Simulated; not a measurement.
Mg2ZnP2 (P3m1) from a database structure, relaxed with r2SCAN, was run under altered settings. All numbers are computed, without spin polarisation but where a row says otherwise.

```yaml
crystal:
  lattice:
    - [4.01544, 0.00000, 0.00000]
    - [-2.00772, 3.47747, 0.00000]
    - [0.00000, 0.00000, 6.54962]
  atoms:
    - { symbol: Mg, position: [0.33333, 0.66667, 0.63395] }
    - { symbol: Mg, position: [0.00000, 0.00000, 0.99364] }
    - { symbol: Zn, position: [0.66667, 0.33333, 0.36133] }
    - { symbol: P, position: [0.66667, 0.33333, 0.76735] }
    - { symbol: P, position: [0.33333, 0.66667, 0.24373] }
```

The base run's other keys:
```yaml
kpoints:
  mp_grid: { grid: [6, 6, 4] }
hamiltonian:
  xc: r2scan
scf:
  occupations: { method: fixed }
  n_extra_bands: 5
```

It takes 8 iterations with 2333 plane waves at 500 eV and 24 k points, and leaves a mean stress of 0.00 GPa. The gap over this mesh is 1.550 eV. It ran on 4 threads of AMD EPYC 9R45 96-Core Processor (Zen 5), on a shared host.

Outcomes, with energy and stress as changes against the base:
```
                             setting        outcome  ΔF (meV/atom)  Δ mean stress (GPa)  gap on the mesh (eV)  iterations  wall time
      crystal.symmetry.detect: false      converged            0.0                 0.00                 1.550           8      3.5 s
          hamiltonian.dispersion: d4      converged           -106                -0.86                 1.550           8      1.4 s
               scf.mixing.beta: 0.05      converged            0.0                 0.00                 1.550          11      1.6 s
   scf.occupations: fermi_dirac 0.05      converged            0.0                 0.00                 1.550           8      1.4 s
scf.convergence.dr2_threshold: 1e-12      converged            0.0                 0.00                 1.550          13      1.9 s
       hamiltonian.dispersion: rvv10      converged              –                -0.58                 1.531           8      2.9 s
                  basis.ecutwfc: 500      converged            0.0                 0.00                 1.550           8      1.4 s
  kpoints.mp_grid.shift: [0, 0, 0.5]      converged           +0.1                 0.00                 1.595           8      1.3 s
                scf.mixing.beta: 1.0      converged            0.0                 0.00                 1.550           8      1.4 s
     kpoints.mp_grid.grid: [3, 3, 3]      converged            +82                +0.48                 1.545           8      0.8 s
              basis.ecutrho_ratio: 8      converged            0.0                 0.00                 1.550           8      1.8 s
                scf.mixing.beta: 5.0        refused              –                    –                     –           –     0.02 s
                     scf.max_iter: 1  not converged              –                    –                     –           1     0.62 s
```
A dash marks a value that wasn't obtained or can't be compared. Stress is positive in compression. The base took 1.4 s.

- hamiltonian.dispersion: d4. The free energy moves by -106 meV an atom, the mean stress by -0.86 GPa and the gap on the mesh by 0.000 eV (to 1.550). D4, pair terms with charge-dependent coefficients and a three-body term, adds to energy, forces and stress after the SCF and leaves the bands alone.
- hamiltonian.dispersion: rvv10. The mean stress moves by -0.58 GPa and the gap on the mesh by -0.019 eV (to 1.531).
- kpoints.mp_grid.shift: [0, 0, 0.5]. The free energy moves by +0.1 meV an atom, the mean stress by 0.00 GPa and the gap on the mesh by +0.045 eV (to 1.595).
- kpoints.mp_grid.grid: [3, 3, 3]. The free energy moves by +82 meV an atom, the mean stress by +0.48 GPa (single components by up to 1.2) and the gap on the mesh by -0.005 eV (to 1.545). The mesh is too coarse.
- scf.mixing.beta: 5.0. It is rejected at once. Error: invalid value for `scf.mixing.beta`: must be finite and in (0, 1]; got 5
- scf.max_iter: 1. No converged result was reached. It stopped after 1 iteration; the base needs 8. Nothing that it printed is a property of the solid. Error: did not converge after 1 iteration: dr2 = 6.20e-2 (threshold 1.00e-7), under the density mixer `msr1`, which `scf.mixing.algorithm: auto` chose by the deck's other keys (type `scf.mixing.algorithm: msr1` to keep it) […]

Within 1 meV an atom, 0.1 GPa and 0.005 eV of the base stay: crystal.symmetry.detect: false; scf.mixing.beta: 0.05; scf.occupations: fermi_dirac 0.05; scf.convergence.dr2_threshold: 1e-12; basis.ecutwfc: 500; scf.mixing.beta: 1.0; basis.ecutrho_ratio: 8.
